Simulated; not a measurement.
The relaxed structure here is a generated cell of SiW3: the first start was made by placing the elements on the sites of a structure type, and the end was not matched to a known phase here, so it may be hypothetical.

One stationary structure of SiW$_{3}$. Level of theory: r2SCAN (plane waves to 500 eV, PAW, scalar-relativistic).

```
CELL_PARAMETERS angstrom
      5.47027     0.00000     0.00000
     -2.73514     4.73740     0.00000
      0.00000     0.00000     4.64730
ATOMIC_POSITIONS crystal
  W  0.16606 0.83394 0.75000
  W  0.33212 0.16606 0.25000
  W  0.16606 0.33212 0.75000
  W  0.83394 0.16606 0.25000
  W  0.66788 0.83394 0.75000
  W  0.83394 0.66788 0.25000
  Si 0.33333 0.66667 0.25000
  Si 0.66667 0.33333 0.75000
```

Question: Determine the symmetry and give the standard cell with its independent sites.

Answer: Space group P6₃/mmc (No. 194); a = b = 5.470 Å, c = 4.647 Å, α = β = 90.00°, γ = 120.00°

| atom | site | symmetry | x | y | z |
|---|---|---|---|---|---|
| W | 6h | mm2 | 0.3321 | 0.1661 | 0.2500 |
| Si | 2c | -6m2 | 0.3333 | 0.6667 | 0.2500 |

This is the AFLOW prototype A3B_hP8_194_h_c (D0_19, as in Ni3Sn).

Question: Give the shortest distances between elements (the closest pairs, up to four, under 3.6 Å).

Answer: W–W 2.73 Å; Si–W 2.74 Å.

- Volume per atom = 15.05 Å³
- Band gap = zero (metallic)
- Density of states at the Fermi level = about 0.56 states/eV/atom (0.05 eV Fermi–Dirac broadening, 10×10×10 k-mesh)

The calculation was run without spin polarisation, so magnetism was not tested.

It was reached from a disturbed copy of a P6₃22 (No. 182) cell (AFLOW prototype AB3_hP8_182_c_g (as in Fe3C)), against which it lies -0.56 eV/atom.
